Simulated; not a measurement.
An unnamed-code run. Input:

Unnamed-code input:
```yaml
crystal:
  lattice:
    - [4.8590845375, 0.0, 0.0]
    - [0.0, 5.7975029754, 0.0]
    - [-0.0914838849, 0.0, 5.1528049643]
  atoms:
    - { symbol: Nb, position: [0.0, 0.8216601679, 0.75] }
    - { symbol: Nb, position: [0.0, 0.1783398321, 0.25] }
    - { symbol: In, position: [0.5, 0.3187373246, 0.75] }
    - { symbol: In, position: [0.5, 0.6812626754, 0.25] }
    - { symbol: O, position: [0.2596412417, 0.3811969639, 0.4014666775] }
    - { symbol: O, position: [0.7403587583, 0.6188030361, 0.5985333225] }
    - { symbol: O, position: [0.7403587583, 0.3811969639, 0.0985333225] }
    - { symbol: O, position: [0.2596412417, 0.6188030361, 0.9014666775] }
    - { symbol: O, position: [0.2148280589, 0.8973537562, 0.4385340989] }
    - { symbol: O, position: [0.7851719411, 0.1026462438, 0.5614659011] }
    - { symbol: O, position: [0.7851719411, 0.8973537562, 0.0614659011] }
    - { symbol: O, position: [0.2148280589, 0.1026462438, 0.9385340989] }
kpoints:
  mp_grid: { grid: [6, 5, 6] }
  band_path:
    path:
      - [[0.0, 0.0, 0.0], [0.0, 0.5, 0.0], [0.0, 0.5, 0.5], [0.0, 0.0, 0.5], [0.0, 0.0, 0.0], [-0.5, 0.0, 0.5], [-0.5, 0.5, 0.5], [0.0, 0.5, 0.0], [-0.5, 0.5, 0.0], [-0.5, 0.0, 0.0], [0.0, 0.0, 0.0]]  # Γ-Z-D-B-Γ-A-E-Z-C_2-Y_2-Γ
      - [VBM, CBM]
    npoints: 11
hamiltonian:
  xc: r2scan
  pseudopotentials: { paw: { folder: ./paw }, kind: paw }
scf:
  n_extra_bands: 24
  convergence: { dr2_threshold: 0.0000000001 }
  occupations: { method: fixed }
checkpoint: { write: static.run }
output:
  forces: true
  stress: true
  eigenvalues: true
  cutoff_correction: 700 eV
  dos:
    e_range: [-15.0, 12.0]
    de: 0.05
    nscf_kmesh: { grid: [9, 7, 8] }
    projected: { site_lists: { cell: [In, Nb, O] } }
```

Output (shortened):

```
Pseudopotentials: kind: paw
Pseudopotential: Nb, paw, valence charge 13
Pseudopotential: In, paw, valence charge 13
Pseudopotential: O, paw, valence charge 6
Functional definition: r2SCAN
Crystal: 12 atoms, lattice volume = 145.157 Å³
Basis set: ecut = 500 eV, 3691 PW (Γ), exchange–correlation on 144×180×160 points (64 copies of the dense FFT grid, shifted against one another)
Bands: 74, of which v1, the nominal top of the filled ones, is band 50 counted from 1 (49 counted from 0)
Symmetry: 4 space group operations
Space group: P2/c (ITA 13), of the structure as read, at distance tolerance 5.3e-5 Å
k-points: 60 of 180
PAW frozen core: Nb, regenerated for the run's functional
PAW frozen core: In, regenerated for the run's functional
PAW frozen core: O, regenerated for the run's functional
Initial density: superposition of atomic densities (chi_scale 0.1, normalization cell, long waves kept (reshape's long-wave potential 0.01 eV rms))
Initial wavefunctions: pseudopotential atomic-orbital guess
Eigensolver: davidson
Functional: x = r2scan, c = r2scan; τ floored in thin density (d = 2e-4 eV/Å³)
SCF iter   1: F=—  HF=-24911.320511 eV  |F-HF|=—  |Δ(HF+E_count)|=         —  Δρ=9.90e-2  dr2=1.47e1  dr2_τ=1.54e0  ethr=3.10e-3  ⟨swp⟩=4.7  Hψ=14573  notcnv=0  defer=1084
all-band conjugate gradients solve this SCF's bands
preconditioner: auto → Resta (q_TF=auto, 2.564 Å⁻¹)
SCF iter   2: F=—  HF=-24908.984222 eV  |F-HF|=—  |Δ(HF+E_count)|=    2.34e0  Δρ=4.89e-2  dr2=1.57e0  dr2_τ=7.51e-1  ethr=3.10e-3  ⟨swp⟩=2.9  Hψ=8470  notcnv=0  defer=1265
SCF iter   3: F=—  HF=-24909.026071 eV  |F-HF|=—  |Δ(HF+E_count)|=   4.18e-2  Δρ=2.25e-2  dr2=4.71e-1  dr2_τ=3.25e-2  ethr=1.57e-3  ⟨swp⟩=2.0  Hψ=5031  notcnv=0  defer=1255
SCF iter   4: F=—  HF=-24909.054899 eV  |F-HF|=—  |Δ(HF+E_count)|=   2.88e-2  Δρ=5.54e-3  dr2=3.65e-2  dr2_τ=5.15e-3  ethr=4.71e-4  ⟨swp⟩=2.0  Hψ=6042  notcnv=0  defer=1299
SCF iter   5: F=—  HF=-24909.052891 eV  |F-HF|=—  |Δ(HF+E_count)|=   2.01e-3  Δρ=2.03e-3  dr2=4.37e-3  dr2_τ=6.85e-4  ethr=3.65e-5  ⟨swp⟩=2.4  Hψ=6176  notcnv=0  defer=1315
SCF iter   6: F=—  HF=-24909.053197 eV  |F-HF|=—  |Δ(HF+E_count)|=   3.07e-4  Δρ=5.14e-4  dr2=3.23e-4  dr2_τ=3.44e-5  ethr=4.37e-6  ⟨swp⟩=2.6  Hψ=6401  notcnv=0  defer=1303
SCF iter   7: F=—  HF=-24909.053338 eV  |F-HF|=—  |Δ(HF+E_count)|=   1.40e-4  Δρ=8.82e-5  dr2=1.62e-5  dr2_τ=3.61e-6  ethr=3.23e-7  ⟨swp⟩=2.0  Hψ=4901  notcnv=0  defer=1048
SCF iter   8: F=—  HF=-24909.053337 eV  |F-HF|=—  |Δ(HF+E_count)|=   1.09e-6  Δρ=2.95e-5  dr2=1.35e-6  dr2_τ=9.83e-8  ethr=1.62e-8  ⟨swp⟩=2.6  Hψ=6299  notcnv=0  defer=1030
SCF iter  11: F=-24909.053339 eV  HF=-24909.053339 eV  |F-HF|=1.46e-11  |Δ(HF+E_count)|=  4.15e-10  Δρ=1.55e-7  dr2=2.62e-11  dr2_τ=5.71e-12  ethr=1.00e-12  ⟨swp⟩=11.6  Hψ=25613  notcnv=0
SCF 1 converged in 11 iterations: F = -24909.053339 eV  dr2 = 2.62e-11
NSCF: frozen V_eff on 80 k-points
NSCF: frozen V_eff on 80 k-points
NSCF: frozen V_eff on 80 k-points
NSCF: frozen V_eff on 80 k-points
NSCF: frozen V_eff on 80 k-points
NSCF: frozen V_eff on 52 k-points
NSCF: frozen V_eff on 21 k-points
NSCF: frozen V_eff on 39 k-points
NSCF: frozen V_eff on 23 k-points
NSCF: frozen V_eff on 18 k-points
NSCF: frozen V_eff on 18 k-points
NSCF: frozen V_eff on 18 k-points
NSCF: frozen V_eff on 123 k-points
NSCF: frozen V_eff on 148 k-points
SCF converged after 11 iterations
Free energy (F): -24909.053339 eV
Harris-Foulkes:  -24909.053339 eV  (|F-HF|=1.46e-11)
Internal energy: -24909.053339 eV  (E = F + TS)
E sigma→0 (E₀):  -24909.053339 eV
Estimated correction to a cutoff of 700 eV: -0.038082 eV
Fermi energy:    8.453505 eV
--- Per-component energies (eV) ---
  E_band       = -395.219632
  E_kinetic    = 2543.197376
  E_local      = -6275.566297  (includes V_loc(G=0)·N_el)
  E_nonlocal   = 1251.789175
  E_hartree    = 2311.695157
  E_xc         = -1147.953129
  E_vxc        = -1447.023484  (∫ρ·V_xc dr)
  E_paw        = -15995.320760  (= ΣΔE_a)
  E_vpaw       = -1183.105778  (= ΣTr[D̂ρ^β])
  E_aug_tail   = 0.002019  (compensation charges beyond the density's cutoff)
  E_vtau       = 92.097186  (kinetic-family band-sum trace: ∫τ·v_τ [+ j·A + Jᵃ·Aᵃ] dr)
  E_ewald      = -7598.187590
  E_core_change = 1.290710  (= ΣΔE_core)
  E_smearing   =  0.000000  (= −TS)
  E_closure    = 0.000000  (closes the sum)
  Σ components = -24909.053339   (vs F -24909.053339, Δ=0.00e0)
  [band-id]    e_kinetic+e_local+e_nonlocal+2·e_hartree+e_vxc+e_vpaw+e_augmentation_tail+e_vtau = -395.219490   (vs E_band -395.219632, Δ=1.41e-4)
--- Forces (eV/Å), atoms counted from 1 ---
  atom   1  Nb     0.00000000     0.00128742     0.00000000
  atom   2  Nb     0.00000000    -0.00128742     0.00000000
  atom   3  In     0.00000000    -0.00214287     0.00000000
  atom   4  In     0.00000000     0.00214287     0.00000000
  atom   5  O      0.00046598     0.00111322     0.00051110
  atom   6  O     -0.00046598    -0.00111322    -0.00051110
  atom   7  O     -0.00046598     0.00111322    -0.00051110
  atom   8  O      0.00046598    -0.00111322     0.00051110
  atom   9  O      0.00059068     0.00049118     0.00062167
  atom  10  O     -0.00059068    -0.00049118    -0.00062167
  atom  11  O     -0.00059068     0.00049118    -0.00062167
  atom  12  O      0.00059068    -0.00049118     0.00062167
  max |Σ_I F_I| component: 2.17e-19 eV/Å
--- Stress (GPa, compression-positive) ---
        0.005132       0.000000       0.003590
        0.000000       0.012862       0.000000
        0.003589       0.000000       0.004243
  P = ⅓ Tr σ = 0.0074 GPa (0.074 kbar)
  The stress holds the Pulay correction. Without it, at fixed plane waves, as pw.x and ABINIT print it: P = -0.0926 GPa
  The stress includes an estimate of the error left by incomplete SCF convergence (largest component  0.0000 GPa …
--- Band table (eV; the first three rows and the last of 60) ---
  k-point 0: bands = ["-47.6395", "-47.6141", "-23.2331", "-23.1484", "-23.1173", "-23.0177", "-22.9999", "-22.9566", "-10.0590", "-9.3246", "-9.0030", "-8.9762", "-8.9616", "-8.7316", "-8.4666", "-8.3641", "-4.0705", "-4.0381", "-3.9993", "-3.9822", "-3.8787", "-3.8706", "-3.8646", "-3.8326", "-3.7005", "-3.5274", "3.0198", "3.0883", "3.7672", "4.3999", "4.4746", "4.9251", "4.9294", "5.3788", "5.7225", "5.8527", "5.9705", "6.2302", "6.4694", "6.6973", "6.7052", "6.8124", "6.9016", "7.6057", "7.7027", "7.8196", "7.9180", "7.9672", "8.2753", "8.3200", "12.4800", "12.9407", "13.0292", "13.0744", "13.3107", "13.9872", "14.0457", "15.6285", "16.9472", "17.0690", "17.2215", "17.6222", "18.5259", "19.1982", "19.6726", "20.0662", "20.5270", "21.0516", "21.5914", "21.7166", "21.7583", "22.5458", "23.5487", "24.7458"]
  k-point 1: bands = ["-47.6378", "-47.6158", "-23.2311", "-23.1582", "-23.1127", "-23.0348", "-22.9834", "-22.9539", "-9.9761", "-9.2992", "-9.1502", "-9.0720", "-8.7934", "-8.6826", "-8.5057", "-8.4103", "-4.0784", "-4.0295", "-3.9826", "-3.9698", "-3.9016", "-3.8873", "-3.8551", "-3.8376", "-3.7052", "-3.5339", "2.9912", "3.0907", "3.8958", "4.4493", "4.5149", "4.5610", "5.1112", "5.3628", "5.7090", "6.0118", "6.0796", "6.2435", "6.3721", "6.5944", "6.5985", "6.6531", "7.3006", "7.4304", "7.5364", "7.8369", "7.9569", "8.1216", "8.2908", "8.2956", "12.5649", "12.5698", "12.9854", "13.0140", "13.7053", "13.7739", "14.2224", "15.6758", "16.5144", "17.2240", "17.5675", "17.6352", "18.6311", "19.0558", "19.5662", "20.0054", "20.4675", "21.0949", "21.4462", "21.7480", "22.0111", "22.6561", "23.8443", "24.5499"]
  k-point 2: bands = ["-47.6332", "-47.6205", "-23.2228", "-23.1812", "-23.0997", "-23.0581", "-22.9643", "-22.9502", "-9.7490", "-9.2717", "-9.2546", "-9.2122", "-8.7764", "-8.6865", "-8.4797", "-8.4637", "-4.0737", "-4.0174", "-4.0077", "-3.9625", "-3.9195", "-3.8769", "-3.8561", "-3.8501", "-3.6871", "-3.5638", "2.9275", "3.0310", "4.2231", "4.3573", "4.6636", "4.8203", "4.9907", "5.4264", "5.4618", "5.6601", "5.8437", "6.3210", "6.4085", "6.5469", "6.6657", "7.0044", "7.1163", "7.4369", "7.6857", "7.9262", "7.9847", "8.0944", "8.2647", "8.2721", "12.3292", "12.5854", "12.9540", "12.9891", "13.4390", "13.6751", "14.9001", "15.6629", "16.3932", "17.0965", "17.6974", "17.8457", "18.6487", "18.7549", "19.7100", "20.1172", "20.2310", "20.9429", "21.5395", "21.5799", "22.4095", "23.2774", "24.0257", "24.2221"]
  k-point 59: bands = ["-47.6268", "-47.6268", "-23.2097", "-23.2097", "-23.0830", "-23.0830", "-22.9483", "-22.9483", "-9.3962", "-9.3962", "-9.2751", "-9.2751", "-8.7355", "-8.7355", "-8.5511", "-8.5511", "-4.0470", "-4.0470", "-3.9845", "-3.9845", "-3.9137", "-3.9137", "-3.8433", "-3.8433", "-3.5811", "-3.5811", "2.9913", "2.9913", "3.9848", "3.9848", "4.6683", "4.6683", "5.3754", "5.3754", "5.7372", "5.7372", "6.3540", "6.3540", "6.5841", "6.5841", "6.9986", "6.9986", "7.1991", "7.1991", "7.5564", "7.5564", "7.6986", "7.6986", "8.1612", "8.1612", "12.9340", "12.9340", "12.9964", "12.9964", "13.5575", "13.5575", "14.8755", "14.8755", "17.1704", "17.1704", "17.4040", "17.4040", "18.7890", "18.7890", "19.5226", "19.5226", "21.2560", "21.2560", "21.7307", "21.7307", "22.8569", "22.8569", "23.5593", "23.5593"]
  band table: 74 of 74 bands, residual norms ≤ 1.0e-3 eV
```

Cost: about 7 core-minutes (a rough figure) on shared cores.

The first step of the workflow began from a Materials Project structure, measured or hypothetical; the Crystallography Open Database files this formula in space group No. 13, but the cells were not matched. Its standing as an ambient phase is unchecked. The cell was relaxed with r²SCAN under the symmetry of its start; whether a distortion lowers the energy is not shown. The run is not spin-polarised. Spin–orbit coupling is left out wherever it is not named.

Potentials: the earlier of the program's two PAW sets. The files were generated under PBE; for other functionals the program regenerates the frozen cores, and for LDA and PBEsol the local potential too.

The unnamed code is a plane-wave DFT program.
